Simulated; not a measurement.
## ScGe₂N₄ as a free-standing sheet: computed properties

ScGe$_{2}$N$_{4}$:
```xyz
7
Lattice="3.0931 0.0000 0.0000 -1.5465 2.6787 0.0000 0.0000 0.0000 41.0000" Properties=species:S:1:pos:R:3 pbc="T T F"
N      0.0000     1.7858    16.8613
Ge     1.5465     0.8929    17.4328
N      1.5465     0.8929    19.2834
Sc     0.0000     0.0000    20.5000
N      0.0000     1.7858    21.7166
Ge     0.0000     1.7858    23.5672
N      1.5465     0.8929    24.1387
```
The run is spin-polarised; the moment sits almost wholly on the two inner N atoms, with parallel spins.
The layer is periodic in x and y and isolated along z.

Method: r²SCAN+D4 in a plane-wave PAW code. Lattice and atoms are relaxed at this level; other levels are named.

Structure:

In-plane lattice: a = 3.093 Å
Distance between the outermost nuclei: 7.28 Å

Electronic structure:

- Electronic character = metallic
- Work function = 7.29 eV

Magnetism:

- Magnetic order = ferromagnetic
- Net moment = 0.07 μB per atom

Charges:

Bader charges: N -1.54 to -1.50, Ge +2.09, Sc +1.90 e

Space group P-3m1 (MA2Z4 (octahedral core, outer Z over the far inner Z)-type). The layer was typed in or built on a layer type; whether it exists free-standing was not checked. The cell was relaxed with r²SCAN+D4 under the symmetry of its start; its stability against distortions is not shown here. Spin order of the final state: ferromagnetic, the only order run, not a proven ground state. Antiparallel moments on the two inner N atoms were not tried. Other orbital occupations within this spin state were not tried. No Hubbard U is applied.

Potentials: the later of the program's two PAW sets.
